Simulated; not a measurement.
CdS:
```
CdS
1.0
    4.12437     0.00000     0.00000
   -2.06219     3.57181     0.00000
    0.00000     0.00000     6.70978
Cd S
2 2
Direct
  0.66667   0.33333   0.50021
  0.33333   0.66667   0.00021
  0.66667   0.33333   0.87679
  0.33333   0.66667   0.37679
```

DFT-PBEsol with PAW potentials gives a gap of 1.09 eV without spin–orbit coupling, maximum at Γ, minimum at Γ.

Task: What happens when spin–orbit coupling is switched on?

Result: The gap drops by 0.01 eV, to 1.08 eV; maximum at Γ, minimum at Γ.

Task: Give the electron effective mass with spin–orbit coupling.

Result: 0.11, 0.12, 0.12 mₑ (principal values).

Task: Give the hole effective mass with spin–orbit coupling.

Result: 0.25, 0.25, 1.6 mₑ (principal values).

Space group P6_3mc (wurtzite). The cell was relaxed with PBEsol under the symmetry of its start.

Potentials: the earlier of the program's two PAW sets. The files were generated under PBE; for other functionals the program regenerates the frozen cores, and for LDA and PBEsol the local potential too.
